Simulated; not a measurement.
Given:

SnTe:
```
SnTe
1.0
    0.00000     3.20472     3.20472
    3.20472     0.00000     3.20472
    3.20472     3.20472     0.00000
Te Sn
1 1
Direct
  0.00000   0.00000   0.00000
  0.50000   0.50000   0.50000
```

This is the PBE-relaxed structure.

### Question
All from the unnamed program at the PBE level (PAW), unless another level is named. Estimate the formation energy from the elements (no fitted shifts).

### Answer
-0.29 eV/atom.

### Question
Next, the band gap?

### Answer
0.05 eV (direct).

### Question
Give the valence-band maximum.

### Answer
at L.

Space group Fm-3m (rock salt). The PBE relaxation kept the symmetry of its start. The references are the lowest solids computed at this level, not always the standard phases. Scalar-relativistic: spin–orbit coupling is off unless named, which matters more the heavier the elements.

Potentials: the later of the program's two PAW sets.
